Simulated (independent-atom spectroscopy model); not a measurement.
## Microprobe k-ratios of CsMnI₃

Material: CsMnI₃, density 4.672 g/cm³ (from a cell in the Crystallography Open Database). k-ratios are calculated against notional pure-element standards by Monte Carlo with 8000 tracks; absorption is included, secondary fluorescence is not, and H to Be give no line.

Beam 15 keV at normal incidence, take-off angle 40°.

| line | mass share (%) | k-ratio | k / mass fraction | escaping fraction | mean depth (nm) |
| --- | --- | --- | --- | --- | --- |
| Cs Lα | 23.4 | 0.229 | 0.98 | 0.93 | 320 |
| Mn Kα | 9.7 | 0.100 | 1.03 | 0.88 | 300 |
| I Lα | 67.0 | 0.661 | 0.99 | 0.92 | 330 |

Run: 0.62 s of CPU time on 1 thread of Intel(R) Xeon(R) Processor @ 2.60GHz (shared host), peak memory 0.87 GiB. The time includes the standards where they had not yet been cached.
